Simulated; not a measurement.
Input:

Input:
```yaml
crystal:
  lattice:
    - [3.3017676718, 1.9062764541, 3.9771041328]
    - [-3.3017676718, 1.9062764541, 3.9771041328]
    - [0.0, -3.8125529082, 3.9771041328]
  atoms:
    - { symbol: K, position: [0.7052478938, 0.7052478938, 0.7052478938] }
    - { symbol: K, position: [0.2947521062, 0.2947521062, 0.2947521062] }
    - { symbol: H, position: [0.1909487975, 0.6116090594, 0.7522325611] }
    - { symbol: H, position: [0.8090512025, 0.3883909406, 0.2477674389] }
    - { symbol: H, position: [0.7522325611, 0.1909487975, 0.6116090594] }
    - { symbol: H, position: [0.2477674389, 0.8090512025, 0.3883909406] }
    - { symbol: H, position: [0.6116090594, 0.7522325611, 0.1909487975] }
    - { symbol: H, position: [0.3883909406, 0.2477674389, 0.8090512025] }
    - { symbol: Pb, position: [0.0, 0.0, 0.0] }
    - { symbol: O, position: [0.2002995456, 0.8022130357, 0.6870515178] }
    - { symbol: O, position: [0.7997004544, 0.1977869643, 0.3129484822] }
    - { symbol: O, position: [0.6870515178, 0.2002995456, 0.8022130357] }
    - { symbol: O, position: [0.3129484822, 0.7997004544, 0.1977869643] }
    - { symbol: O, position: [0.8022130357, 0.6870515178, 0.2002995456] }
    - { symbol: O, position: [0.1977869643, 0.3129484822, 0.7997004544] }
kpoints:
  mp_grid: { grid: [6, 6, 6] }
  band_path:
    path:
      - [[0.0, 0.0, 0.0], [0.5, 0.5, 0.5], [0.680172901, 0.319827099, 0.5]]  # Γ-T-H_2
      - [[0.5, -0.319827099, 0.319827099], [0.5, 0.0, 0.0], [0.0, 0.0, 0.0], [0.4099135495, -0.4099135495, 0.0]]  # H_0-L-Γ-S_0
      - [[0.5900864505, 0.0, 0.4099135495], [0.5, 0.0, 0.5], [0.0, 0.0, 0.0]]  # S_2-F-Γ
      - [VBM, CBM]
    npoints: 9
basis: { xc_grid: 2 }
hamiltonian:
  xc: lda
  pseudopotentials: { kind: paw }
scf:
  n_extra_bands: 30
  convergence: { dr2_threshold: 0.0000000001 }
  occupations: { method: fixed }
checkpoint: { write: static.run }
output:
  forces: true
  stress: true
  eigenvalues: true
  cutoff_correction: 700 eV
  dos:
    e_range: [-15.0, 12.0]
    de: 0.05
    nscf_kmesh: { grid: [8, 8, 8] }
    projected: { site_lists: { cell: [H, K, O, Pb] } }
```

Output (shortened):

```
Pseudopotential: K, paw, valence charge 9
Pseudopotential: H, paw, valence charge 1
Pseudopotential: Pb, paw, valence charge 14
Pseudopotential: O, paw, valence charge 6
Functional definition: SPW92
Crystal: 15 atoms, lattice volume = 150.193 Å³
Basis set: ecut = 420 eV, 2947 PW (Γ), exchange–correlation on 80×80×80 points (8 copies of the dense FFT grid, shifted against one another)
Bands: 67, of which v1, the nominal top of the filled ones, is band 37 counted from 1 (36 counted from 0)
Symmetry: 6 space group operations
Space group: R-3 (ITA 148), of the structure as read, at distance tolerance 5.3e-5 Å
k-points: 40 of 216
SCF iter   1: F=—  HF=-18023.688266 eV  |F-HF|=—  |Δ(HF+E_count)|=         —  Δρ=1.25e-2  dr2=1.96e-1  ethr=1.77e-3  ⟨swp⟩=5.1  Hψ=10118  notcnv=0  defer=1100
preconditioner: auto → Resta (q_TF=auto, 2.425 Å⁻¹)
SCF iter   2: F=—  HF=-18023.630591 eV  |F-HF|=—  |Δ(HF+E_count)|=   5.77e-2  Δρ=4.95e-3  dr2=1.77e-2  ethr=2.65e-4  ⟨swp⟩=2.3  Hψ=3803  notcnv=0  defer=1118
SCF iter   3: F=—  HF=-18023.625086 eV  |F-HF|=—  |Δ(HF+E_count)|=   5.50e-3  Δρ=2.11e-3  dr2=4.92e-3  ethr=2.39e-5  ⟨swp⟩=3.5  Hψ=3168  notcnv=0  defer=1120
SCF iter   4: F=—  HF=-18023.623585 eV  |F-HF|=—  |Δ(HF+E_count)|=   1.50e-3  Δρ=3.48e-4  dr2=1.12e-4  ethr=6.65e-6  ⟨swp⟩=3.0  Hψ=3234  notcnv=0  defer=1120
SCF iter   5: F=—  HF=-18023.623596 eV  |F-HF|=—  |Δ(HF+E_count)|=   1.05e-5  Δρ=7.56e-5  dr2=7.21e-6  ethr=1.51e-7  ⟨swp⟩=3.0  Hψ=3719  notcnv=0  defer=1117
SCF iter   6: F=—  HF=-18023.623592 eV  |F-HF|=—  |Δ(HF+E_count)|=   3.66e-6  Δρ=1.76e-5  dr2=3.40e-7  ethr=9.74e-9  ⟨swp⟩=2.0  Hψ=3161  notcnv=0  defer=1109
SCF iter   7: F=—  HF=-18023.623593 eV  |F-HF|=—  |Δ(HF+E_count)|=   1.20e-6  Δρ=4.79e-6  dr2=2.46e-8  ethr=4.59e-10  ⟨swp⟩=2.0  Hψ=2981  notcnv=0  defer=1105
SCF iter   8: F=—  HF=-18023.623593 eV  |F-HF|=—  |Δ(HF+E_count)|=  6.69e-10  Δρ=8.96e-7  dr2=9.49e-10  ethr=3.33e-11  ⟨swp⟩=2.3  Hψ=3221  notcnv=0  defer=1105
SCF iter   9: F=-18023.623593 eV  HF=-18023.623593 eV  |F-HF|=3.64e-12  |Δ(HF+E_count)|=  9.46e-11  Δρ=1.27e-7  dr2=2.36e-11  ethr=1.00e-12  ⟨swp⟩=16.3  Hψ=21905  notcnv=0
SCF 1 converged in 9 iterations: F = -18023.623593 eV  dr2 = 2.36e-11
NSCF: frozen V_eff on 40 k-points
NSCF: frozen V_eff on 40 k-points
NSCF: frozen V_eff on 40 k-points
NSCF: frozen V_eff on 40 k-points
NSCF: frozen V_eff on 40 k-points
NSCF: frozen V_eff on 37 k-points
NSCF: frozen V_eff on 10 k-points
NSCF: frozen V_eff on 10 k-points
NSCF: frozen V_eff on 10 k-points
NSCF: frozen V_eff on 3 k-points
NSCF: frozen V_eff on 76 k-points
NSCF: frozen V_eff on 90 k-points
SCF converged after 9 iterations
Free energy (F): -18023.623593 eV
Harris-Foulkes:  -18023.623593 eV  (|F-HF|=3.64e-12)
Internal energy: -18023.623593 eV  (E = F + TS)
E sigma→0 (E₀):  -18023.623593 eV
Estimated correction to a cutoff of 700 eV: -0.083845 eV
Fermi energy:    3.889433 eV
--- Per-component energies (eV) ---
  E_band       = -385.891858
  E_kinetic    = 1931.790523
  E_local      = -4604.279503  (includes V_loc(G=0)·N_el)
  E_nonlocal   = 700.633044
  E_hartree    = 1657.520700
  E_xc         = -969.454074
  E_vxc        = -1085.354254  (∫ρ·V_xc dr)
  E_paw        = -12487.850833  (= ΣΔE_a)
  E_vpaw       = -643.731462  (= ΣTr[D̂ρ^β])
  E_aug_tail   = 0.008457  (compensation charges beyond the density's cutoff)
  E_ewald      = -4253.010722
  E_core_change = 1.018815  (= ΣΔE_core)
  E_smearing   =  0.000000  (= −TS)
  E_closure    = 0.000000  (closes the sum)
  Σ components = -18023.623593   (vs F -18023.623593, Δ=0.00e0)
  [band-id]    e_kinetic+e_local+e_nonlocal+2·e_hartree+e_vxc+e_vpaw+e_augmentation_tail = -385.891795   (vs E_band -385.891858, Δ=6.31e-5)
--- Forces (eV/Å), atoms counted from 1 ---
  atom   1  K      0.00000000     0.00000000    -0.00023137
  atom   2  K      0.00000000     0.00000000     0.00023137
  atom   3  H     -0.00032085     0.00113610    -0.00001265
  atom   4  H      0.00032085    -0.00113610     0.00001265
  atom   5  H     -0.00082347    -0.00084591    -0.00001265
  atom   6  H      0.00082347     0.00084591     0.00001265
  atom   7  H      0.00114431    -0.00029019    -0.00001265
  atom   8  H     -0.00114431     0.00029019     0.00001265
  atom   9  Pb     0.00000000     0.00000000     0.00000000
  atom  10  O      0.00033614    -0.00131405    -0.00114482
  atom  11  O     -0.00033614     0.00131405     0.00114482
  atom  12  O      0.00096994     0.00094813    -0.00114482
  atom  13  O     -0.00096994    -0.00094813     0.00114482
  atom  14  O     -0.00130607     0.00036592    -0.00114482
  atom  15  O      0.00130607    -0.00036592     0.00114482
  max |Σ_I F_I| component: 8.94e-18 eV/Å
--- Stress (GPa, compression-positive) ---
       -0.007464       0.000000       0.000000
        0.000000      -0.007464       0.000000
        0.000000       0.000000      -0.001439
  P = ⅓ Tr σ = -0.0055 GPa (-0.055 kbar)
--- Band table (eV; the first three rows and the last of 40) ---
  k-point 0: bands = ["-22.9856", "-22.9520", "-14.2190", "-13.3383", "-13.3383", "-13.2804", "-13.2804", "-12.2451", "-10.6633", "-10.6633", "-10.6519", "-9.8517", "-9.8517", "-6.8717", "-6.8717", "-6.7978", "-6.7954", "-6.6920", "-6.6920", "-4.0374", …
  k-point 1: bands = ["-22.9831", "-22.9537", "-14.1717", "-13.5678", "-13.4511", "-13.1944", "-13.0025", "-12.3345", "-10.6629", "-10.6604", "-10.6518", "-9.9288", "-9.8144", "-6.8730", "-6.8474", "-6.7819", "-6.7701", "-6.6903", "-6.6723", "-3.9567", …
  k-point 2: bands = ["-22.9767", "-22.9583", "-14.0421", "-13.7341", "-13.6237", "-13.0891", "-12.7299", "-12.5266", "-10.6619", "-10.6562", "-10.6517", "-10.0909", "-9.7455", "-6.8709", "-6.8208", "-6.7556", "-6.7012", "-6.6877", "-6.6287", "-3.7850", …
  k-point 39: bands = ["-22.9755", "-22.9524", "-13.8737", "-13.7907", "-13.7907", "-12.9235", "-12.6884", "-12.6884", "-10.6555", "-10.6555", "-10.6480", "-10.1886", "-10.1886", "-6.7278", "-6.7278", "-6.6061", "-6.5997", "-6.5997", "-6.5822", "-2.6110", …
```

Cost: around 2.6 core-minutes (rough) on shared cores.

The first step of the workflow began from a Materials Project structure, measured or hypothetical; the Crystallography Open Database copy checked does not list it. Its standing as an ambient phase is unchecked. The LDA relaxation kept the symmetry of its start; phonons on a q-mesh show no instability. Scalar-relativistic: spin–orbit coupling is off unless named, which matters more the heavier the elements.

Potentials: the later of the program's two PAW sets.

The program is a plane-wave DFT code.
